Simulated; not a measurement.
ZnS (wurtzite, P6_3mc) at seven volumes, HSE06 in a plane-wave PAW code, shape and atoms relaxed at each. One row is withheld.

```tsv
V (Å³/atom)	P (GPa)	gap on the k-mesh (eV)
18.180	8.63	3.80
18.779	5.29	3.65
19.378	2.44	3.50
19.978	0.00	3.35
20.577	-2.07	3.21
21.176	-3.84	3.07
21.776	?	?
```

Task: Fit the shown pressures and predict the withheld one.

Result: Third-order Birch–Murnaghan: P = (3/2)B₀(x^(7/2) − x^(5/2))[1 + (3/4)(B′ − 4)(x − 1)] with x = (V₀/V)^(2/3). Least squares on the six rows gives V₀ = 19.979 Å³/atom, B₀ = 74.75 GPa, B′ = 4.27. At V = 21.776, x = 0.9442 and P = -5.36 GPa. The run itself gave -5.35 GPa.

Task: Do the same for the gap.

Result: A parabola in y = ln(V/V₀) gives E_g = 3.35 + (-4.8)y + (-1)y² eV; at y = 0.0861 that is 2.93 eV. The run gave 2.94 eV.

The cell was relaxed with HSE06 under the symmetry of its start.

Potentials: the earlier of the program's two PAW sets. The files were generated under PBE; for other functionals the program regenerates the frozen cores, and for LDA and PBEsol the local potential too.
